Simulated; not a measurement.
**InCu: what symmetry allows forces and stress to be**

```
In Cu
1.0
     4.03923    0.00000    0.00000
    -2.01961    3.49807    0.00000
     0.00000    0.00000    5.06941
In Cu
2 2
Direct
  0.33333 0.66667 0.24341
  0.66667 0.33333 0.73335
  0.00000 0.00000 0.51114
  0.00000 0.00000 0.01210
```

Theory: DFT PBEsol, scalar-relativistic, plane waves, PAW.

Settings: cutoff 420 eV, Γ-centred mesh 12×12×8 on the computed 4-atom cell, Gaussian smearing of 0.10 eV; no spin polarisation.

This distorted cell has space group P3m1, with 6 operations.

Question: Without a calculation: in which directions can each atom feel a force?

Answer: A force must be left unchanged by every operation that keeps its atom in place, so it lies in the space that those operations leave fixed. Atoms that the group maps onto each other feel forces of one size.
| atom | site symmetry | operations at the site | equivalent to atom | allowed force (Cartesian) |
| --- | --- | --- | --- | --- |
| In1 | 3m. | 6 | 1 | along (0.00, 0.00, 1.00) |
| In2 | 3m. | 6 | 2 | along (0.00, 0.00, 1.00) |
| Cu3 | 3m. | 6 | 3 | along (0.00, 0.00, 1.00) |
| Cu4 | 3m. | 6 | 4 | along (0.00, 0.00, 1.00) |

That leaves 4 independent force components of 12, tied by 1 condition that the forces sum to zero, so 3 remain. A relaxation in this cell that keeps the symmetry moves the atoms in these directions alone.

Question: And the stress tensor?

Answer: It must be invariant under the point group, which leaves 2 independent components: yz, xz, xy vanish; xx = yy.

Question: Do the computed values obey this?

Answer: Yes. Forces (eV/Å):
```
In1  0.000  0.000  0.229
In2  0.000  0.000  0.514
Cu3  0.000  0.000 -0.350
Cu4  0.000  0.000 -0.393
```

Stress (GPa, compression positive, xx yy zz yz xz xy): 3.17 3.17 -0.39 0.00 0.00 0.00. The program imposes the same operations on density, forces and stress, so this confirms the analysis and is no independent test of the calculation.

Time and hardware: the PBEsol single point behind this (4 atoms in its input) needed 21 s (wall time) on one thread (processor not recorded). The program was a development build.
